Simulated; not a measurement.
Ba (bcc (W type)), relaxed and computed with several functionals (plane waves, PAW).

```json
[
 {"functional": "LDA", "a (Å)": "4.751"},
 {"functional": "PBEsol", "a (Å)": "4.876"},
 {"functional": "r²SCAN", "a (Å)": "5.071"},
 {"functional": "PBE", "a (Å)": "[?]"}
]
```

Question: What belongs in the gaps?

Answer: 
- PBE, a (Å): 5.020

Relaxed far from the usual cell of the phase: Ba, bcc (W type) with LDA. All cells were relaxed under the symmetry of their starts (and spin orders); stability against distortions was not tested throughout. Spin–orbit coupling is left out wherever it is not named.

Potentials: the earlier of the program's two PAW sets. The files were generated under PBE; for other functionals the program regenerates the frozen cores, and for LDA and PBEsol the local potential too.

The program is a plane-wave DFT code.
